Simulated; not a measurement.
Regular-solution view of (Ti,Zr) in the structure of Ti2C

These are results of DFT PBEsol, scalar-relativistic, plane waves, PAW, not measurements. (420 eV cutoff, 8×8×8 k-mesh, Gaussian smearing of 0.10 eV, no spin polarisation)

Reference structure (relaxed):

```
CELL_PARAMETERS angstrom
0.00000 -1.76254 4.77274
0.00000 -5.28762 0.00000
4.57921 -2.64381 0.00000
ATOMIC_POSITIONS crystal
Ti 0.73745 0.42085 0.66667
Ti 0.73745 0.08752 0.33333
Ti 0.73745 0.75418 0.00000
Ti 0.26255 0.91248 0.66667
Ti 0.26255 0.57915 0.33333
Ti 0.26255 0.24582 0.00000
C 0.50000 0.16667 0.66667
C 0.50000 0.83333 0.33333
C 0.50000 0.50000 0.00000
```

Zr takes some of the 6 Ti sites (atoms counted from 1 above); cell and atoms relax within the symmetry of each ordered start. Mixing energies are taken at zero smearing, per mixed site, over the two end members in this structure (R-3m (166); 12.84 and 16.78 Å³/atom), which needn't be the usual structure of either.

The lowest cell of each fraction:

```csv
x(Zr),sites with Zr,ΔH (meV/site)
0.167,4,32.7
0.333,3 5,54.0
0.500,1 2 3,54.1
0.667,2 3 4 6,52.8
```

Read these as a regular solution, ΔH = Ω x(1 − x). What Ω does each fraction give, and does one Ω describe them?

```tsv
x(Zr)	x(1 − x)	Ω (meV)	ideal entropy (k_B/site)
0.167	0.1389	236	0.451
0.333	0.2222	243	0.637
0.500	0.2500	216	0.693
0.667	0.2222	238	0.637
```

A least-squares fit gives Ω = 232 meV. The values lie close, so the parabola is a fair summary.

What does that say about mixing at finite temperature?

Ω > 0 means a miscibility gap at low temperature. With ideal entropy the free energy Ωx(1 − x) + k_BT[x ln x + (1 − x) ln(1 − x)] loses its double well at T_c = Ω/2k_B = 1340 K. At 1000 K the spinodal, x(1 − x) = k_BT/2Ω, lies at x = 0.25 and 0.75. The end members differ by 9.3 % in mean lattice spacing, so strain energy is a likely large part of Ω. The estimate takes small ordered cells for a random alloy and leaves out vibrations, short-range order, melting and other structures, so it gives a scale, not a phase diagram.

Cost: 7 runs of about 61 core-minutes in all, on Intel Xeon Platinum 8488C (Sapphire Rapids) (shared hosts).